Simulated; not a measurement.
Relaxed TiPbO3 (cubic perovskite):

```xyz
5
Lattice="3.9192 0.0000 0.0000 0.0000 3.9192 0.0000 0.0000 0.0000 3.9192" Properties=species:S:1:pos:R:3 pbc="T T T"
Pb     0.0000     0.0000     0.0000
Ti     1.9596     1.9596     1.9596
O      0.0000     1.9596     1.9596
O      1.9596     1.9596     0.0000
O      1.9596     0.0000     1.9596
```

In this cell atom 5 (O, nearest neighbour Ti at 1.960 Å; its periodic images, 3.9 Å or more away, move with it) is moved by s along Cartesian [111], unit vector (0.577, 0.577, 0.577); all other atoms and the cell stay fixed.

Level of theory: PBEsol (plane waves to 420 eV, PAW, scalar-relativistic). k mesh 7×7×7 (Γ-centred), Fermi-Dirac smearing 0.05 eV. F∥ is the force on the atom along that direction. Spin-orbit coupling is left out, though Pb is heavy. This is a high-temperature form of TiPbO3. TiPbO3 is run without spin polarisation. TiPbO3 was relaxed with its symmetry unable to fall.

```tsv
s (Å)	F∥ (eV/Å)
-0.200	1.124
-0.160	0.879
-0.120	0.647
-0.080	0.425
-0.040	0.210
0.000	0.000
0.040	-0.210
0.080	-0.425
0.120	-0.647
0.160	-0.879
0.200	-1.124
```

Q: What is the force constant k = d²E/ds² of this move at s = 0?

A: 5.25 eV/Å². The forces along the line at the two nearest points give (0.210 − (-0.210)) / (2·0.040) = 5.25 eV/Å²; the next pair corrects for the finite step.

(For displaced atoms, the force is minus the slope of the energy, and its curvature is a force constant, which sets phonon frequencies.)
